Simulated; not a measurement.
An input:

Input:
```yaml
crystal:
  lattice:
    - [0.0, 2.175, 2.175]
    - [2.175, 0.0, 2.175]
    - [2.175, 2.175, 0.0]
  atoms:
    - { symbol: Mo, position: [0.0, 0.0, 0.0], spin: 2.0 }
    - { symbol: N, position: [0.5, 0.5, 0.5], spin: 0.0 }
kpoints:
  mp_grid: { grid: [9, 9, 9] }
basis: { xc_grid: 2 }
hamiltonian:
  xc: pbe
  pseudopotentials: { paw: { folder: ./paw }, kind: paw }
magnetization: { spin_polarized: true }
scf:
  occupations: { method: gaussian, width: 0.05 }
relax:
  f_tol: 0.02
  max_steps: 150
  cell: {}
output: { eigenvalues: true, populations: true }
```

How many symmetry operations and irreducible k-points will the run report?

48 operations, 35 of 729 k-points.

With a cutoff of 420 eV, how many plane waves at Γ?

411.

It took roughly 13 core-seconds on shared server cores.

Space group Fm-3m (rock salt). The start of the workflow was typed in or built on a structure type; the Crystallography Open Database copy checked does not list it. COD files the formula under space group No. 186, so this cell is another polymorph or a model. Its standing as an ambient phase is unchecked. The cell was relaxed with PBE under the symmetry of its start; its stability against distortions is not shown here. The workflow began spin-polarised and lost its moments.

Potentials: the earlier of the program's two PAW sets.

The program is a plane-wave DFT code.
